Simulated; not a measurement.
Crystals of one structure type (Cu3Au type), relaxed and computed with DFT-PBEsol with PAW potentials.

```tsv
crystal	a (Å)	ΔH_f (eV/atom)	B₀ by P(V) fit (GPa)
Nb3Ir	…	…	…
Mo3Ir	3.914	-0.01	299
MoIr3	3.847	-0.28	367
Ir3W	3.856	-0.29	381
```

**Question.** Complete the blanks.

**Answer.** 
- Nb3Ir, a (Å): 4.057
- Nb3Ir, ΔH_f (eV/atom): -0.11
- Nb3Ir, B₀ by P(V) fit (GPa): 222

Constructed cells (a structure type filled with these elements, in neither database checked): Nb3Ir, Cu3Au type; Mo3Ir, Cu3Au type; MoIr3, Cu3Au type; Ir3W, Cu3Au type. Unstable at this level: Nb3Ir, Cu3Au type. All cells were relaxed under the symmetry of their starts (and spin orders); stability against distortions was not tested throughout. Named crystals with no word on spin ran without spin polarisation. Scalar-relativistic: spin–orbit coupling is off unless named, which matters more the heavier the elements.

Potentials: the earlier of the program's two PAW sets. The files were generated under PBE; for other functionals the program regenerates the frozen cores, and for LDA and PBEsol the local potential too.

Formation energies count from the lowest solids of the elements computed at the same level, not from gases.
